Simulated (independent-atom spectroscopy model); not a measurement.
Microprobe k-ratios of P₂O₅

Material: P₂O₅, density 2.706 g/cm³ (from a cell in the Crystallography Open Database). k-ratios are calculated against notional pure-element standards by Monte Carlo with 8000 tracks; absorption is included, secondary fluorescence is not, and H to Be give no line. Absorption of lines under 1 keV comes from tables that are poor there, so their k-ratios are uncertain by tens of per cent; lines near an edge of the matrix are ill-defined too.

Input settings:

```yaml
task: "epma"
elements: ["P", "O"]
counts: [2, 5]
density: 2.706   # g/cm^3
beam_energy: 5.0   # keV
take_off_angle: 52.5   # deg
```

Beam 5 keV at normal incidence, take-off angle 52.5°.

```
line  mass share (%)  k-ratio  k / mass fraction  escaping fraction  mean depth (nm)
P Kα            43.6    0.391               0.90               0.99               77
O Kα            56.4    0.538               0.95               0.85              110
```

Run: 0.76 s of CPU time on 1 thread of Intel(R) Xeon(R) Processor @ 2.60GHz (shared host), peak memory 0.87 GiB. The time includes the standards where they had not yet been cached.
